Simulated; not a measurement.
**LaTl with and without relativity**

```yaml
crystal:
  lattice:
    - [3.99416, 0.00000, 0.00000]
    - [0.00000, 3.99416, 0.00000]
    - [0.00000, 0.00000, 3.99416]
  atoms:
    - { symbol: La, position: [0.00000, 0.00000, 0.00000] }
    - { symbol: Tl, position: [0.50000, 0.50000, 0.50000] }
```

The cell comes from a relaxation on PAW files under the same functional, begun from a database entry that needn't be the ground state.

All-electron LAPW under PBE, with a Γ-centred 11×11×11 k mesh, Fermi–Dirac smearing of 0.05 eV, no spin polarisation. The basis error target is 0.5 meV/atom. The same cell is solved at each level of relativity (Schrödinger's equation, the scalar-relativistic one, Dirac's), and each level may then relax the cell.

The elements are taken as La dhcp, Tl hcp, each relaxed on PAW files under the same functional and computed by the same method as the compound; zero-point and thermal terms are left out. Formation energies keep the scalar-relativistic cells of compound and elements, so at the other levels neither side is at rest.

```csv
level,P at the cell (GPa),gap (eV),ΔE(formation) at the fixed cells (eV/atom),relaxed V (Å³/atom)
scalar-relativistic,-0.02,0.00,-0.422,31.86
non-relativistic,3.74,0.00,?,34.61
with spin–orbit coupling,-0.52,0.00,-0.477,31.51
```

(1) What belongs in the row "non-relativistic", column "ΔE(formation) at the fixed cells (eV/atom)"?

(2) Does scalar relativity shrink or swell this crystal?

(3) How do the Löwdin populations move when relativity is switched off?

Answers

(1) -0.467.

(2) It shrinks it by 8.0 % in volume against the non-relativistic cell.

(3) La 5d 2.18 → 2.09, La 4f 0.15 → 0.40, Tl 6s 1.41 → 1.22 electrons an atom. 

Timing: 6 timed runs behind this (inputs of 2 atoms) took 28 s to 9.4 min of wall time each (median 64 s), on one thread of Arm Neoverse V2. Launch command: `dft run input.yaml --threads 1 --pin off --max-ram 2048MiB --backend cpu --events-out ev --progress --plain --runs-dir out`. The hosts were shared, and the program was a development build.
